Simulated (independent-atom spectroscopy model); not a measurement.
X-ray reflectivity of TiO₂ / InP

Model calculation of the specular X-ray reflectivity by Parratt recursion with Névot-Croce roughness and Henke factors; no beam divergence or background; θ is the grazing angle of incidence, not 2θ. Photon energy 10000 eV; layers from the top.

| layer | density (g/cm³) | thickness (nm) | roughness of its top (nm) |
| --- | --- | --- | --- |
| TiO₂ | 3.74 | 8.08 | 0.75 |
| InP | 4.81 | substrate | 0.4 |

```csv
θ (°),log₁₀ R
0.1,-0.02
0.15,-0.03
0.2,-0.06
0.25,-0.67
0.3,-1.73
0.35,-2.06
0.4,-2.18
0.45,-2.32
0.5,-2.51
0.55,-2.77
0.6,-3.09
0.65,-3.46
0.7,-3.77
0.75,-3.88
0.8,-3.88
0.85,-3.89
0.9,-3.98
0.95,-4.15
1,-4.41
1.05,-4.77
1.1,-5.22
1.15,-5.48
1.2,-5.35
1.25,-5.23
1.3,-5.22
1.35,-5.31
1.4,-5.51
1.45,-5.84
1.5,-6.39
1.55,-7.54
1.6,-7.20
1.65,-6.62
1.7,-6.44
1.75,-6.43
1.8,-6.54
1.85,-6.76
1.9,-7.10
1.95,-7.56
2,-7.87
2.05,-7.70
2.1,-7.53
2.15,-7.47
2.2,-7.51
2.25,-7.63
2.3,-7.80
2.35,-8.00
2.4,-8.17
2.45,-8.27
2.5,-8.30
2.55,-8.32
```

The reflectivity stays below one half from 0.25° on. Away from its ends the grid shows 3 minima deeper than 0.02 in log₁₀ R, and log₁₀ R is -8.3 at 2.55°.
